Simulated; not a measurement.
# CsCl-type PaTe

The computed numbers are results of LDA, scalar-relativistic (collinear spin) in a plane-wave PAW code at 420 eV, Γ-centred 8×8×8 mesh, 0.05 eV Gaussian smearing. The datasets are the program's generated set soft_2.

```
CELL_PARAMETERS angstrom
3.65355 0.00000 0.00000
0.00000 3.65355 0.00000
0.00000 0.00000 3.65355
ATOMIC_POSITIONS crystal
Pa 0.00000 0.00000 0.00000
Te 0.50000 0.50000 0.50000
```

This is a trial structure: such lanthanide and actinide compounds mostly take the rock-salt structure.

Magnetic state: non-magnetic, site spin moments none.

The run above is the reference. The same cell was run again with other input settings; several of them aren't fit for production, so the rows show the settings' effect and aren't properties of the material.

```tsv
keys changed	outcome	ΔE (meV/atom)	P (GPa)	gap on the mesh (eV)	cell moment (μB)	largest force component (eV/Å)	SCF iterations	rough core-seconds	new warnings
none (reference)	converged	0.0	0.0	metal	0.00	0.000	–	–	–
hamiltonian.dispersion: "d4"	converged	–	-4.1	metal	0.00	0.000	12	17	dispersion damping borrowed
```

ΔE is the energy with the smearing extrapolated to zero. It is left out where the change alters the Hamiltonian or the spin treatment. The varied runs start from atomic densities (corrected by the program's trained start where that serves), with the default search for lower states unless a row changes it.

Task: What happens with these changes: basis.ecutwfc: 420 → "36.7 Ry"; scf.lower_state_search: "light"; kpoints.mp_grid.shift: [0.5, 0.5, 0.5]?

Result: outcome converged, ΔE (meV/atom) 6.1, P (GPa) 0.4, gap on the mesh (eV) metal, cell moment (μB) 0.73, largest force component (eV/Å) 0.000, SCF iterations 10, rough core-seconds 11.

Task: What happens with these changes: kpoints.mp_grid.grid: [8, 8, 8] → [10, 10, 10]?

Result: outcome converged, ΔE (meV/atom) 7.9, P (GPa) 0.1, gap on the mesh (eV) metal, cell moment (μB) 0.31, largest force component (eV/Å) 0.000, SCF iterations 13, rough core-seconds 25.

The pair part of a dispersion correction pulls inward (a three-body part mostly pushes out), and in metals and ionic crystals with large ions it often overbinds.

2 further runs (cut off, refused for memory, with changed atoms or starts, or in doubt) are left out.

Of the reference: These numbers lack spin–orbit coupling. The starting moments died out; a magnetic state reached from other starts isn't excluded.

Hardware used for the timed run behind this: 4 threads of Arm Neoverse N1. The host was shared with other jobs. The program was a development build.
